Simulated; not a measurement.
Input file for the program:

Input:
```yaml
crystal:
  lattice:
    - [4.0532614304, 0.0, 0.0]
    - [-2.0266307152, 3.5102273669, 0.0]
    - [0.0, 0.0, 5.0898756718]
  atoms:
    - { symbol: Te, position: [0.6666666667, 0.3333333333, 0.73287202] }
    - { symbol: Te, position: [0.3333333333, 0.6666666667, 0.26712798] }
    - { symbol: Pt, position: [0.0, 0.0, 0.0] }
kpoints:
  mp_grid: { grid: [12, 12, 8] }
  band_path:
    path:
      - [[0.0, 0.0, 0.0], [0.5, 0.0, 0.0], [0.3333333333, 0.3333333333, 0.0], [0.0, 0.0, 0.0], [0.0, 0.0, 0.5], [0.5, 0.0, 0.5], [0.3333333333, 0.3333333333, 0.5], [0.0, 0.0, 0.5]]  # Γ-M-K-Γ-A-L-H-A
      - [[0.5, 0.0, 0.5], [0.5, 0.0, 0.0]]  # L-M
      - [[0.3333333333, 0.3333333333, 0.5], [0.3333333333, 0.3333333333, 0.0]]  # H-K
    npoints: 12
basis: { xc_grid: 2 }
hamiltonian:
  xc: pbe
  dispersion: d3bj
  pseudopotentials: { kind: paw }
scf:
  n_extra_bands: 8
  convergence: { dr2_threshold: 0.0000000001 }
  occupations: { method: gaussian, width: 0.05 }
checkpoint: { write: metal.run }
output:
  forces: true
  stress: true
  eigenvalues: true
  cutoff_correction: 700 eV
  dos:
    e_range: [-15.0, 12.0]
    de: 0.05
    nscf_kmesh: { grid: [18, 18, 12] }
    projected: { site_lists: { cell: [Pt, Te] } }
```

Output (shortened):

```
Pseudopotential: Te, paw, valence charge 16
Pseudopotential: Pt, paw, valence charge 18
Functional definition: PBE
Crystal: 3 atoms, lattice volume = 72.418 Å³
Basis set: ecut = 420 eV, 1397 PW (Γ), exchange–correlation on 60×60×72 points (8 copies of the dense FFT grid, shifted against one another)
Bands: 33, of which v1, the nominal top of the filled ones, is band 25 counted from 1 (24 counted from 0)
Symmetry: 12 space group operations
Space group: P-3m1 (ITA 164), of the structure as read, at distance tolerance 4.2e-5 Å
k-points: 131 of 1152
SCF iter   1: F=—  HF=-26485.739913 eV  |F-HF|=—  |Δ(HF+E_count)|=         —  Δρ=3.14e-3  dr2=7.08e-3  ethr=1.77e-3  ⟨swp⟩=6.8  Hψ=19575  notcnv=0  defer=36
preconditioner: auto → Kerker (q_TF=auto, 2.565 Å⁻¹)
SCF iter   2: F=—  HF=-26485.739335 eV  |F-HF|=—  |Δ(HF+E_count)|=   5.79e-4  Δρ=1.60e-3  dr2=2.05e-3  ethr=1.42e-5  ⟨swp⟩=2.0  Hψ=6473  notcnv=0  defer=192
SCF iter   3: F=—  HF=-26485.739228 eV  |F-HF|=—  |Δ(HF+E_count)|=   1.07e-4  Δρ=2.52e-4  dr2=6.33e-5  ethr=4.10e-6  ⟨swp⟩=2.0  Hψ=5154  notcnv=0  defer=192
SCF iter   4: F=—  HF=-26485.739239 eV  |F-HF|=—  |Δ(HF+E_count)|=   1.08e-5  Δρ=7.67e-5  dr2=9.65e-6  ethr=1.27e-7  ⟨swp⟩=2.1  Hψ=5414  notcnv=0  defer=192
SCF iter   5: F=—  HF=-26485.739239 eV  |F-HF|=—  |Δ(HF+E_count)|=   6.49e-7  Δρ=2.70e-5  dr2=1.26e-6  ethr=1.93e-8  ⟨swp⟩=2.2  Hψ=5545  notcnv=0  defer=192
SCF iter   6: F=—  HF=-26485.739239 eV  |F-HF|=—  |Δ(HF+E_count)|=   7.53e-7  Δρ=1.05e-5  dr2=1.70e-7  ethr=2.52e-9  ⟨swp⟩=2.2  Hψ=5708  notcnv=0  defer=192
SCF iter   7: F=—  HF=-26485.739239 eV  |F-HF|=—  |Δ(HF+E_count)|=   3.33e-8  Δρ=3.60e-6  dr2=1.69e-8  ethr=3.40e-10  ⟨swp⟩=2.2  Hψ=5478  notcnv=0  defer=192
SCF iter   8: F=—  HF=-26485.739239 eV  |F-HF|=—  |Δ(HF+E_count)|=   1.10e-8  Δρ=1.28e-6  dr2=1.80e-9  ethr=3.38e-11  ⟨swp⟩=2.0  Hψ=5408  notcnv=0  defer=192
SCF iter  10: F=-26485.739239 eV  HF=-26485.739239 eV  |F-HF|=3.64e-12  |Δ(HF+E_count)|=  1.38e-10  Δρ=1.89e-7  dr2=3.54e-11  ethr=1.00e-12  ⟨swp⟩=10.1  Hψ=19588  notcnv=0
SCF 1 converged in 10 iterations: F = -26485.739239 eV  dr2 = 3.54e-11
NSCF: frozen V_eff on 111 k-points
NSCF: frozen V_eff on 394 k-points
SCF converged after 10 iterations
Free energy (F): -26485.739239 eV
Harris-Foulkes:  -26485.739239 eV  (|F-HF|=3.64e-12)
Internal energy: -26485.737181 eV  (E = F + TS)
E sigma→0 (E₀):  -26485.738210 eV
Entropy (-TS):   -0.002058 eV (-0.686 meV/atom)
Estimated correction to a cutoff of 700 eV: -0.005170 eV
Fermi energy:    14.008924 eV
--- Per-component energies (eV) ---
  E_band       = -685.768948
  E_kinetic    = 1001.633755
  E_local      = -4341.182194  (includes V_loc(G=0)·N_el)
  E_nonlocal   = -421.352438
  E_hartree    = 2319.022096
  E_xc         = -511.991829
  E_vxc        = -513.382556  (∫ρ·V_xc dr)
  E_paw        = -18779.315712  (= ΣΔE_a)
  E_vpaw       = -1049.529505  (= ΣTr[D̂ρ^β])
  E_aug_tail   = -0.000132  (compensation charges beyond the density's cutoff)
  E_ewald      = -5750.851842
  E_disp       = -1.698885  (pairwise vdW)
  E_smearing   = -0.002058  (= −TS)
  E_closure    =  0.000000  (closes the sum)
  Σ components = -26485.739239   (vs F -26485.739239, Δ=0.00e0)
  [band-id]    e_kinetic+e_local+e_nonlocal+2·e_hartree+e_vxc+e_vpaw+e_augmentation_tail = -685.768878   (vs E_band -685.768948, Δ=7.05e-5)
--- Forces (eV/Å), atoms counted from 1 ---
  atom   1  Te     0.00000000     0.00000000     0.00025330
  atom   2  Te     0.00000000     0.00000000    -0.00025330
  atom   3  Pt     0.00000000     0.00000000     0.00000000
  max |Σ_I F_I| component: 0.0 eV/Å
--- Stress (GPa, compression-positive) ---
        0.002982       0.000000       0.000000
        0.000000       0.002982       0.000000
        0.000000       0.000000      -0.006213
  P = ⅓ Tr σ = -0.0001 GPa (-0.001 kbar)
--- Band table (eV; the first three rows and the last of 131) ---
  k-point 0: bands = ["-85.0486", "-39.3092", "-39.3092", "-39.2270", "-23.5762", "-23.5762", "-23.5634", "-23.5561", "-23.5539", "-23.5539", "-23.5526", "-23.5526", "-23.5448", "-23.5448", "-0.0764", "3.5443", "7.2674", "8.3660", "8.3660", "10.3241", …
  k-point 1: bands = ["-85.0486", "-39.3092", "-39.3092", "-39.2270", "-23.5756", "-23.5756", "-23.5633", "-23.5561", "-23.5557", "-23.5557", "-23.5512", "-23.5512", "-23.5451", "-23.5451", "0.0046", "3.2475", "7.6243", "8.3835", "8.3835", "10.3163", …
  k-point 2: bands = ["-85.0486", "-39.3092", "-39.3092", "-39.2270", "-23.5739", "-23.5739", "-23.5631", "-23.5581", "-23.5581", "-23.5562", "-23.5499", "-23.5499", "-23.5457", "-23.5457", "0.2448", "2.5971", "8.4267", "8.4267", "8.4270", "10.2991", …
  k-point 130: bands = ["-85.0485", "-39.3114", "-39.3114", "-39.2268", "-23.5688", "-23.5674", "-23.5674", "-23.5548", "-23.5518", "-23.5518", "-23.5513", "-23.5511", "-23.5511", "-23.5505", "2.3003", "2.3003", "7.9097", "7.9097", "8.2366", "9.6924", …
```

Cost: very roughly 60 core-seconds on shared cores.

Symmetry was held in the PBE+D3(BJ) relaxation. The run is not spin-polarised. Scalar-relativistic: spin–orbit coupling is off unless named, which matters more the heavier the elements.

Potentials: the later of the program's two PAW sets.

The program is a plane-wave DFT code.
